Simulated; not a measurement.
An input:

Input:
```yaml
crystal:
  lattice:
    - [7.6090488321, 0.0, 0.0]
    - [0.0, 8.8713389813, 0.0]
    - [0.0, 0.0, 6.3044569947]
  atoms:
    - { symbol: Bi, position: [0.5644959871, 0.75, 0.5123400774] }
    - { symbol: Bi, position: [0.4355040129, 0.25, 0.4876599226] }
    - { symbol: Bi, position: [0.9355040129, 0.25, 0.0123400774] }
    - { symbol: Bi, position: [0.0644959871, 0.75, 0.9876599226] }
    - { symbol: Cl, position: [0.325320677, 0.9376528933, 0.6413561672] }
    - { symbol: Cl, position: [0.674679323, 0.0623471067, 0.3586438328] }
    - { symbol: Cl, position: [0.174679323, 0.0623471067, 0.1413561672] }
    - { symbol: Cl, position: [0.825320677, 0.9376528933, 0.8586438328] }
    - { symbol: Cl, position: [0.825320677, 0.5623471067, 0.8586438328] }
    - { symbol: Cl, position: [0.174679323, 0.4376528933, 0.1413561672] }
    - { symbol: Cl, position: [0.674679323, 0.4376528933, 0.3586438328] }
    - { symbol: Cl, position: [0.325320677, 0.5623471067, 0.6413561672] }
    - { symbol: Cl, position: [0.0488876056, 0.25, 0.638498247] }
    - { symbol: Cl, position: [0.9511123944, 0.75, 0.361501753] }
    - { symbol: Cl, position: [0.4511123944, 0.75, 0.138498247] }
    - { symbol: Cl, position: [0.5488876056, 0.25, 0.861501753] }
kpoints:
  mp_grid: { grid: [4, 3, 5] }
hamiltonian:
  xc: r2scan
  dispersion: d4
  pseudopotentials: { kind: paw }
scf:
  occupations: { method: gaussian, width: 0.01 }
relax:
  f_tol: 0.01
  max_steps: 60
  cell: { stress_tol: 0.008 }
output: { eigenvalues: true }
```

**Question.** How many symmetry operations and irreducible k-points will the run report?

**Answer.** 8 operations, 18 of 60 k-points.

**Question.** With a cutoff of 500 eV, how many plane waves at Γ?

**Answer.** 10733.

It took very roughly 17 core-minutes on shared server cores.

Space group Pnma. The workflow started from a Materials Project entry (that database holds measured and hypothetical structures alike); the Crystallography Open Database copy checked does not list it. COD files the formula under space group No. 33, so this cell is another polymorph or a model. Its standing as an ambient phase is unchecked. Symmetry was held in the r²SCAN+D4 relaxation; its stability against distortions is not shown here. Spin–orbit coupling is left out wherever it is not named.

Potentials: the later of the program's two PAW sets.

The program is a plane-wave DFT code.
